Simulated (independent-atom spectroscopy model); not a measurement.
**X-ray reflectivity of La₂O₃ / ZnSe / BaTiO₃ / BN / Al₂O₃**

Calculated: specular X-ray reflectivity by Parratt recursion with Névot-Croce roughness and Henke factors; no beam divergence or background; θ is the grazing angle of incidence, not 2θ. Photon energy 6930.3 eV; layers from the top.

```
 layer  density (g/cm³)  thickness (nm)  roughness of its top (nm)
 La₂O₃             5.75            7.47                       0.43
  ZnSe             4.88            23.4                       0.58
BaTiO₃             5.29            39.1                       0.24
    BN             2.09            2.23                       0.59
 Al₂O₃             3.95       substrate                       0.74
```

| θ (°) | log₁₀ R |
| --- | --- |
| 0.07 | -0.03 |
| 0.09 | -0.04 |
| 0.11 | -0.05 |
| 0.13 | -0.06 |
| 0.15 | -0.07 |
| 0.17 | -0.08 |
| 0.19 | -0.10 |
| 0.21 | -0.11 |
| 0.23 | -0.13 |
| 0.25 | -0.15 |
| 0.27 | -0.17 |
| 0.29 | -0.20 |
| 0.31 | -0.24 |
| 0.33 | -0.32 |
| 0.35 | -0.52 |
| 0.37 | -0.85 |
| 0.39 | -0.81 |
| 0.41 | -0.98 |
| 0.43 | -1.17 |
| 0.45 | -1.24 |
| 0.47 | -1.27 |
| 0.49 | -1.20 |
| 0.51 | -1.46 |
| 0.53 | -1.48 |
| 0.55 | -1.57 |
| 0.57 | -1.90 |
| 0.59 | -1.66 |
| 0.61 | -1.72 |
| 0.63 | -2.03 |
| 0.65 | -1.86 |
| 0.67 | -1.98 |
| 0.69 | -2.56 |
| 0.71 | -2.24 |
| 0.73 | -2.20 |
| 0.75 | -2.70 |
| 0.77 | -2.40 |
| 0.79 | -2.28 |
| 0.81 | -2.85 |
| 0.83 | -2.95 |
| 0.85 | -2.57 |
| 0.87 | -3.00 |
| 0.89 | -3.09 |
| 0.91 | -2.56 |
| 0.93 | -2.73 |
| 0.95 | -3.44 |
| 0.97 | -2.86 |
| 0.99 | -2.82 |
| 1.01 | -3.53 |
| 1.03 | -3.04 |
| 1.05 | -2.73 |

The reflectivity stays below one half from 0.33° on. Away from its ends the grid shows 10 minima deeper than 0.02 in log₁₀ R, and log₁₀ R is -2.7 at 1.05°. Above the critical angle this step would barely resolve the fastest fringes.
